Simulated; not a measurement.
Convex hull of Be–F

All numbers below come from an electronic-structure code, DFT PBE, scalar-relativistic, plane waves, PAW. All cells share a 420 eV cutoff and Γ-centred k meshes spaced at most about 0.3 Å⁻¹ (about 0.25 or finer for metals, 2π included). No spin polarisation.

Formation energies are uncorrected and refer to the elements' standard structures at the same level (F₂ as a molecule).

Temperature and zero-point effects are left out. Weakly bound directions are ill-defined at this level, which has no dispersion term (Be3F2 P-3m1, BeF Imma). Kohn–Sham gaps at this level usually fall short of measured ones. In Be4F7 Cmmm an odd number of electrons in the primitive cell allows no gap without spin; a larger cell or a magnetic state could open one. A magnetic state wasn't ruled out in cells without spin, among them Be3F4 P-43m, Be4F7 Cmmm.

Database cells and invented structures were relaxed alike (other known phases may be missing); the table has the lowest at each composition. The Crystallography Open Database lists cells of BeF2 in space groups or compositions that no row was matched to. With those missing, distances from the hull are lower bounds, and a phase on this hull needn't be on the true one.

| phase | lowest structure | reached from | V (Å³/atom) | ΔE_f (eV/atom) | above hull (eV/atom, at least) | gap on mesh (eV) |
| --- | --- | --- | --- | --- | --- | --- |
| Be3F2 | P-3m1 (No. 164) | Mg2C3 type (C2/m), changed on relaxing | 9.9 | -1.410 | 0.544 | 0.00 |
| BeF | Imma (No. 74) | random cell with space group Ima2 | 10.5 | -1.692 | 0.751 | 0.00 |
| Be3F4 | P-43m (No. 215) | Ge3As4 type (P-43m) | 11.0 | -1.709 | 1.082 | 0.00 |
| Be4F7 | Cmmm (No. 65) | 3-, 4-connected net, bridging atoms on its edges, bridges bent | 20.3 | -2.817 | 0.291 | 0.00 |
| BeF2 | I-42d (No. 122) | 4-connected net, bridging atoms on its edges, bridges bent, changed on relaxing | 13.7 | -3.256 | 0.000 | 8.19 |

On the hull of the phases computed: BeF2. Invented structures that reach it: BeF2.

Be4F7 in this cell would release 291 meV/atom by parting into 4.5 % Be + 95.5 % BeF2 (shares of atoms). Be3F2 in this cell would release 0.54 eV/atom by parting into 40.0 % Be + 60.0 % BeF2 (shares of atoms). BeF in this cell would release 0.75 eV/atom by parting into 25.0 % Be + 75.0 % BeF2 (shares of atoms). Some structure types and database cells were kept out of the candidates from the start, so a known form may be missing.
